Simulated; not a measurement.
A plane-wave DFT run (scalar-relativistic PAW potentials unless the input names others): input and command.

```yaml
crystal:
  lattice:
    - [-2.0854584006, 2.0854584006, 4.269384576]
    - [2.0854584006, -2.0854584006, 4.269384576]
    - [2.0854584006, 2.0854584006, -4.269384576]
  atoms:
    - { symbol: Ta, position: [1.0, 0.0, 0.0] }
    - { symbol: Ga, position: [0.5, 0.5, 0.0] }
    - { symbol: Ga, position: [0.75, 0.25, 0.5] }
    - { symbol: Ga, position: [0.25, 0.75, 0.5] }
    - { symbol: H, position: [0.2200139417, 0.2200139417, 0.0] }
    - { symbol: H, position: [0.7799860583, 0.7799860583, 0.0] }
basis:
  ecutwfc: "20 eV"
kpoints:
  mp_grid: { grid: [10, 10, 10] }
hamiltonian:
  xc: pbe
scf:
  occupations: { method: gaussian, width: 0.1 }
  max_iter: 80
output:
  forces: true
  eigenvalues: true
  stress: true
```

```bash
dft run input.yaml --threads 2 --pin off --max-ram 5120MiB --backend cpu --events-out ev --progress --plain --runs-dir out
```

**Question.** Will this input run?

**Answer.** The program refuses it, because of a cutoff far too low (basis.ecutwfc: 420 → "20 eV"). With the sound run's settings it is accepted.

Abridged log:
```
Error: inconsistent input (basis.ecutwfc, kpoints): the smallest per-k basis holds n_pw = 10 plane waves (k-point 4, counted from 0 among those solved) but the deck needs at least 28 band(s) per channel, and no run solves more bands than the smallest per-k basis has plane waves; raise basis.ecutwfc until the smallest per-k basis, which caps the automatic band count, holds at least 28 plane waves
```